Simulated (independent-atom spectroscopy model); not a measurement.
# X-ray reflectivity of GaN / Si

Model calculation of the specular X-ray reflectivity by Parratt recursion with Névot-Croce roughness and Henke factors; no beam divergence or background; θ is the grazing angle of incidence, not 2θ. Photon energy 8047.8 eV; layers from the top.

```
layer  density (g/cm³)  thickness (nm)  roughness of its top (nm)
  GaN             6.08            20.2                       0.75
   Si             2.33       substrate                       0.12
```

(θ (°), log₁₀ R): (0.100, -0.01), (0.150, -0.01), (0.200, -0.01), (0.250, -0.02), (0.300, -0.06), (0.350, -0.27), (0.400, -1.92), (0.450, -1.12), (0.500, -1.50), (0.550, -2.89), (0.600, -1.99), (0.650, -1.97), (0.700, -2.61), (0.750, -3.43), (0.800, -2.57), (0.850, -2.59), (0.900, -3.25), (0.950, -4.13), (1.000, -3.11), (1.050, -3.08), (1.100, -3.62), (1.150, -5.12), (1.200, -3.63), (1.250, -3.49), (1.300, -3.88), (1.350, -5.11), (1.400, -4.14), (1.450, -3.88), (1.500, -4.11), (1.550, -4.83), (1.600, -4.59), (1.650, -4.25), (1.700, -4.34), (1.750, -4.78), (1.800, -4.91), (1.850, -4.59), (1.900, -4.58), (1.950, -4.84), (2.000, -5.06), (2.050, -4.89), (2.100, -4.82), (2.150, -4.97), (2.200, -5.15), (2.250, -5.12), (2.300, -5.05), (2.350, -5.12), (2.400, -5.25), (2.450, -5.29), (2.500, -5.26), (2.550, -5.28), (2.600, -5.37), (2.650, -5.43), (2.700, -5.43), (2.750, -5.44), (2.800, -5.50), (2.850, -5.55), (2.900, -5.58), (2.950, -5.59), (3.000, -5.63), (3.050, -5.67)

The reflectivity stays below one half from 0.4° on. Away from its ends the grid shows 11 minima deeper than 0.02 in log₁₀ R, and log₁₀ R is -5.7 at 3.05°.
